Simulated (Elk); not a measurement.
# Core-level binding energy of Ti in Ti2Ag

```
Ti Ag
1.0
    -1.47266    1.47266    5.91196
     1.47266   -1.47266    5.91196
     2.94533    2.94533  -11.82392
Ti Ag
4 2
Direct
  0.32849 0.32849 0.00000
  0.32849 0.32849 0.50000
  0.67151 0.67151 0.00000
  0.67151 0.67151 0.50000
  0.00000 0.00000 0.00000
  0.00000 0.00000 0.50000
```

The cell is Materials Project entry mp-979115, used as a structure alone.

Computed with Elk 11.2.3 (with local patches); functional PBEsol, scalar-relativistic. Settings: a Γ-centred 9×9×9 k mesh, Fermi–Dirac smearing of 0.082 eV, R·Kmax = 7, lmax = 8, sphere radii Ti 2.44, Ag 2.64 bohr, no spin polarisation. Methods: all-electron APW+lo with Dirac cores.

Elk's basis wasn't converged run by run.

Part or all of an electron is taken from a core state of atom 1 (Ti) and put into the lowest empty bands, so the cell stays neutral. The hole repeats at 4.2 Å and is shared by both spins, which makes its energy higher than that of a spin-polarised hole, most of all for deep s shells.

| hole | ground-state level below the Fermi level (eV) | ΔE per electron (eV) | level below the new Fermi level (eV) | valence charge drawn into the sphere (e) |
| --- | --- | --- | --- | --- |
| 0.50 in 2p3/2 | 436.30 | 444.90 | 453.41 | 0.601 |
| 1.00 in 2p3/2 | 436.30 | 453.32 | 470.02 | ? |

(1) What belongs in the row "1.00 in 2p3/2", column "valence charge drawn into the sphere (e)"?

(2) Which two entries should agree by Slater's transition-state argument, and do they?

(3) Replace the atom by V (the equivalent core). How alike is the screening?

Results:

(1) 1.215.

(2) The level at half a hole and the energy of the whole hole: 453.41 against 453.32 eV, a difference of 0.09 eV. The whole hole costs 17.0 eV more than the depth of the ground-state level.

(3) The sphere gains 1.130 e over the ground state, against 1.215 e of valence charge with the whole hole.

Timing: 4 timed runs behind this (inputs of 6 atoms) took 1.9 to 7.5 min of wall time each, on 2 threads of Arm Neoverse V2. Launch command: `OMP_NUM_THREADS=2 elk`. The hosts were shared with other jobs, which can slow a run.
